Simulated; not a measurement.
## Be12W, first-principles data

Be₁₂W:
```
Be12W
1.0
   -3.59747     3.59747     2.09751
    3.59747    -3.59747     2.09751
    3.59747     3.59747    -2.09751
Be W
12 1
Direct
  0.35069   0.00000   0.35069
  0.64931   0.00000   0.64931
  0.50000   0.50000   0.50000
  0.00000   0.50000   0.00000
  0.00000   0.64931   0.64931
  0.00000   0.35069   0.35069
  0.28966   0.50000   0.78966
  0.71034   0.50000   0.21034
  0.50000   0.00000   0.00000
  0.00000   0.00000   0.50000
  0.50000   0.28966   0.78966
  0.50000   0.71034   0.21034
  0.00000   0.00000   0.00000
```

Space group I4/mmm (No. 139); conventional cell a = b = 7.195 Å, c = 4.195 Å, α = β = γ = 90.00°.

Method: the unnamed program at the r²SCAN level (PAW). The cell and atoms are relaxed at this level. Other levels are named where they apply.

**Cell and energy**

```
Quantity                                                       Value
-----------------------------------------------------  -------------
Volume per atom                                              8.35 Å³
Density                                                   4.47 g/cm³
Formation energy from the elements (no fitted shifts)  -0.11 eV/atom
```

**Electronic structure**

```
Item                                                                        Result
------------------------------------  --------------------------------------------
Electronic character                                             metallic (no gap)
Density of states at the Fermi level  0.08 states/eV per atom (mean over ±0.08 eV)
Gap with spin–orbit coupling                                       none (metallic)
```

**Mechanics**

```
Quantity                                                                                                  Result
--------------------------------------------  ------------------------------------------------------------------
Bulk modulus (Birch–Murnaghan fit)                                                                       149 GPa
Pressure derivative B′                                                                                       3.5
Elastic constants (relaxed ions, GPa)         C11 = 416, C12 = -7.8, C13 = 40.6, C33 = 356, C44 = 168, C66 = 143
Mechanical stability                                                      stable (all eigenvalues of C positive)
Hill bulk and shear moduli                                                                       148 and 169 GPa
Young's modulus                                                                                          367 GPa
Poisson's ratio                                                                                             0.09
Debye temperature from the elastic constants                                                               985 K
```

The workflow started from a Materials Project entry (that database holds measured and hypothetical structures alike); the Crystallography Open Database copy checked does not list it. Whether it is the stable phase at ambient conditions was not checked. The r²SCAN relaxation kept the symmetry of its start; its stability against distortions is not shown here. The run is not spin-polarised. As this level gives no gap, shear constants depend on the k-mesh and smearing (Fermi–Dirac, 0.1 eV here). Axis ratios of metals converge slowly with the k-mesh, so a and c are less sure than the volume. The references are the lowest solids computed at this level, not always the standard phases. Spin–orbit coupling is left out wherever it is not named.

Potentials: the later of the program's two PAW sets.
